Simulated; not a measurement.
AlGa₃N₄ in space group P3m1 (No. 156; Pearson symbol hP8) under volume change, the unnamed program at the PBEsol level (PAW), shape and atoms relaxed at each volume.

```csv
V (Å³/atom),E − E(relaxed) (meV/atom),P (GPa),gap on the k-mesh (eV)
10.145,63.7,22.08,2.92
10.480,?,?,?
10.814,6.3,6.23,2.49
11.149,0.0,0.00,2.29
11.483,5.7,-5.32,2.09
11.818,?,?,?
12.152,46.5,-13.74,1.71
```

Task: Some entries are withheld; supply them.

Result: 
- 11.818, E − E(relaxed) (meV/atom): 21.7
- 11.818, P (GPa): -9.87
- 11.818, gap on the k-mesh (eV): 1.90
- 10.480, E − E(relaxed) (meV/atom): 26.8
- 10.480, P (GPa): 13.53
- 10.480, gap on the k-mesh (eV): 2.70

Task: What does a third-order Birch–Murnaghan fit give for V₀, B₀ and B′?

Result: V₀ = 11.15 Å³/atom, B₀ = 192 GPa, B′ = 4.3.

Task: How does the gap respond to pressure near equilibrium?

Result: dE_g/d ln V ≈ -6.7 eV, so dE_g/dP = −(dE_g/d ln V)/B₀ ≈ 35 meV/GPa (for the gap sampled on this mesh).

The start of the workflow was typed in or built on a structure type; neither database checked (COD, Materials Project) lists it. Its standing as an ambient phase is unchecked. The cell was relaxed with PBEsol under the symmetry of its start; whether a distortion lowers the energy is not shown. Spin–orbit coupling is left out wherever it is not named.

Potentials: the earlier of the program's two PAW sets. The files were generated under PBE; for other functionals the program regenerates the frozen cores, and for LDA and PBEsol the local potential too.
